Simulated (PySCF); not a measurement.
A molecule has these computed properties:

| Quantity | Value |
|---|---|
| mean static polarisability (HF/def2-TZVPD, PySCF; gas phase, geometry B3LYP-D3(BJ)/def2-TZVP) | 18.3 bohr³ |
| orbital gap (PBE/def2-TZVPD, PySCF; gas phase, geometry B3LYP-D3(BJ)/def2-TZVP) | 7.27 eV |
| mean static polarisability (PBE/def2-TZVPD, PySCF; gas phase, geometry B3LYP-D3(BJ)/def2-TZVP) | 20.8 bohr³ |
| highest occupied level (HF/def2-TZVPD, PySCF; gas phase, geometry B3LYP-D3(BJ)/def2-TZVP) | -23.34 eV |
| highest occupied level (PBE/def2-TZVPD, PySCF; gas phase, geometry B3LYP-D3(BJ)/def2-TZVP) | -17.46 eV |
| orbital gap (HF/def2-TZVPD, PySCF; gas phase, geometry B3LYP-D3(BJ)/def2-TZVP) | 18.51 eV |

### Question
Which substance is it?
A. SZn (SMILES [S]=[Zn])
B. CdS (SMILES [S]=[Cd])
C. F3S+ (SMILES F[S+](F)F)
D. H4F2W (SMILES [F][WH4][F])

### Answer
C, F3S+ (SMILES F[S+](F)F). The others differ: H4F2W (SMILES [F][WH4][F]), a hypothetical molecule run as a singlet at a geometry that is not a minimum, has orbital gap 2.39 eV (PBE/def2-TZVPD, PySCF; gas phase, geometry PBE0-D3(BJ)/def2-TZVP) and highest occupied level -6.79 eV (PBE/def2-TZVPD, PySCF; gas phase, geometry PBE0-D3(BJ)/def2-TZVP); CdS (SMILES [S]=[Cd]) has orbital gap 0.32 eV (PBE/def2-TZVPD, PySCF; gas phase, geometry B3LYP-D3(BJ)/def2-TZVPD) and mean static polarisability 75.9 bohr³ (HF/def2-TZVPD, PySCF; gas phase, geometry B3LYP-D3(BJ)/def2-TZVPD); SZn (SMILES [S]=[Zn]) has orbital gap 0.54 eV (PBE/def2-TZVPD, PySCF; gas phase, geometry PBE0-D3(BJ)/def2-TZVP) and highest occupied level -5.52 eV (PBE/def2-TZVPD, PySCF; gas phase, geometry PBE0-D3(BJ)/def2-TZVP).
